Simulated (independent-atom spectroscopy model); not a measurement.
Simulated: angle-resolved photoelectron peak ratio of a uniform film on a substrate, with effective attenuation lengths from TPP-2M inelastic mean free paths (nominal band gaps) corrected for elastic scattering by the single-scattering albedo, Dirac-Hartree-Slater cross sections, magic-angle geometry in the dipole approximation. Angles are from the surface normal. Film La₂O₃ (5.86 g/cm³) on GaAs (5.32 g/cm³), photon energy 1253.6 eV, peaks La 3d5/2 (film) and As 3p3/2 (substrate).

Attenuation lengths: 0.829 nm for the film peak in the film, 1.77 nm for the substrate peak in the film and 1.98 nm in the substrate.

Q: The model is R = R∞·[1 − exp(−d/(L_f cos θ))]/exp(−d/(L_s cos θ)), with L_f and L_s the lengths of the film and substrate peaks in the film, and R∞ = 4.451 the ratio of the two bulk signals. How thick is the film?

| emission angle (°) | film/substrate ratio |
| --- | --- |
| 0 | 8.00 |
| 10 | 8.15 |
| 20 | 8.62 |
| 30 | 9.52 |
| 40 | 11.1 |
| 45 | 12.4 |
| 50 | 14.1 |
| 55 | 16.7 |

A: d = 1.4 nm. At normal emission 1 − exp(−d/L_f) = 0.815 and exp(−d/L_s) = 0.453, which gives R ≈ 8.00.
